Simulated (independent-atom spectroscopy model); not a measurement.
**Angle-resolved photoemission from 3.8 nm GaN on Si**

Simulated: angle-resolved photoelectron peak ratio of a uniform film on a substrate, with effective attenuation lengths from TPP-2M inelastic mean free paths (nominal band gaps) corrected for elastic scattering by the single-scattering albedo, Dirac-Hartree-Slater cross sections, magic-angle geometry in the dipole approximation. Angles are from the surface normal. Film GaN (6.09 g/cm³) on Si (2.33 g/cm³), photon energy 1486.7 eV, peaks Ga 2p3/2 (film) and Si 2s (substrate).

Attenuation lengths: 0.711 nm for the film peak in the film, 2.01 nm for the substrate peak in the film and 2.75 nm in the substrate.

The ratio is R = R∞·[1 − exp(−d/(L_f cos θ))]/exp(−d/(L_s cos θ)), with L_f and L_s the first two lengths and R∞ = 5.050 the ratio of the bulk signals, which holds the third.

```csv
emission angle (°),film/substrate ratio
0,33.3
10,34.3
20,37.6
30,44.7
40,59.6
45,73.2
50,95.7
55,136
```
